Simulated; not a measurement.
hypothetical HfO₂ (CdI2 type)

```yaml
crystal:
  lattice:
    - [3.23319, 0.00000, 0.00000]
    - [-1.61660, 2.80003, 0.00000]
    - [0.00000, 0.00000, 4.82563]
  atoms:
    - { symbol: Hf, position: [0.00000, 0.00000, 0.00000] }
    - { symbol: O, position: [0.33333, 0.66667, 0.19883] }
    - { symbol: O, position: [0.66667, 0.33333, 0.80117] }
```

The slice is a (1 -1 0 0) plane (indices of the conventional cell) through the point (0.000, 0.000, 0.000) (fractional), spanned by u = [110] and v = [001] in vectors of this cell: u (3.23 Å) and v (4.83 Å, at 90° to u). It covers one period; positions are fractions (u, v).

Level of theory: r2SCAN (plane waves to 500 eV, PAW, scalar-relativistic). k mesh 12×12×7. Near the nuclei the fields are pseudised (PAW); where an atom keeps semicore shells as valence, they peak there. HfO2 is run without spin polarisation. HfO2 was placed on the CdI2 prototype; in this space group it isn't among the measured cells at hand, so it is a hypothetical phase, unless it forms under other conditions; at ambient conditions bulk HfO2 is monoclinic (space group No. 14), and the cubic fluorite phase (No. 225) is a high-temperature one. HfO2 was relaxed with its symmetry unable to fall. Spin-orbit coupling is left out, though Hf is heavy. The PAW data are the program's earlier set.

Q: Sketch the electrostatic potential energy of an electron, from the cell's mean on this plane as a map.

A: 
```
|xxxxxx00011000xxxxx|
|xxxxx0000220000xxxx|
|xxxxx0001221000xxxx|
|xxxx000023320000xxx|
|xx0000023443200000x|
|0000002345543200000|
|0000034566665430000|
|0002356777777653200|
|3334567888888765433|
|5556778899998877655|
|6667788999999887766|
|7778889999999988877|
|7788899999999998887|
|8888899999999998888|
|7788899999999998887|
|7778889999999988877|
|6667788999999887766|
|5556778899998877655|
|3334567888888765433|
|0002356777777653200|
|0000034566665430000|
|0000002345543200000|
|xx0000023443200000x|
|xxxx000023320000xxx|
|xxxxx0001221000xxxx|
|xxxxx0000220000xxxx|
|xxxxxx00011000xxxxx|
|xxxxxx00011000xxxxx|
```
Scale: ten equal steps from 1.00 (start of '0') to 9.52 (end of '9'), in the order '0123456789'. Values: electrostatic potential energy of an electron, from the cell's mean, in eV. The map has 19 points along u (one character each, u = 0 at the left) and 28 along v (v = 0 in the bottom row). Points within 0.9 Å of a nucleus are blanked (x), as the pseudised field means little there. Values under 1 eV are set to 1. The zero, the cell's mean, hangs on the PAW cores.
